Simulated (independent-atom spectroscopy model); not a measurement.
**Ir₂Pb₂O₇: electron backscattering and penetration**

Material: Ir₂Pb₂O₇, density 11.082 g/cm³ (from a DFT-relaxed cell). Simulated by single-scattering Monte Carlo in a thick homogeneous target (6000 tracks per energy, so values carry statistical noise): Dirac partial-wave elastic cross sections of free atoms and continuous slowing down by the Joy-Luo formula, without straggling or secondary electrons. Tracks are followed down to 3 % of the beam energy or 100 eV, whichever is larger.

Input settings:

```yaml
task: "sem"
elements: ["Ir", "Pb", "O"]
counts: [2, 2, 7]
density: 11.082   # g/cm^3
beam_energy: [2, 3, 50]   # keV
tilt: 0   # deg
```

Beam tilt 0° from the normal.

```
beam (keV)  backscatter coefficient  mean exit energy / beam energy  depth holding 99 % of tracks (nm)  median deposition depth (nm)  radius holding 90 % of exits (nm)
         2                     0.37                            0.71                                 34                           9.6                                 15
         3                     0.39                            0.73                                 58                            16                                 25
        50                     0.47                            0.76                               3800                          1100                               2000
```

Run: 1.4 s of CPU time on 1 thread of Intel(R) Xeon(R) Processor @ 2.60GHz (shared host), peak memory 0.87 GiB.
